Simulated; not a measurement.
Input:

CdO (rock salt, space group No. 225), a = 4.708 Å, b = 4.708 Å, c = 4.708 Å, α = 90.00°, β = 90.00°, γ = 90.00°; the cell used has 2 atoms.

This is the r²SCAN-relaxed structure.

### Question
All from DFT-r²SCAN with PAW potentials, unless another level is named. Estimate the smallest direct gap on the standard path.

### Answer
1.44 eV.

### Question
Predict the band gap.

### Answer
0.08 eV (indirect).

### Question
Give the conduction-band minimum.

### Answer
at Γ.

Space group Fm-3m (rock salt). Symmetry was held in the r²SCAN relaxation. Spin–orbit coupling is left out wherever it is not named.

Potentials: the earlier of the program's two PAW sets.
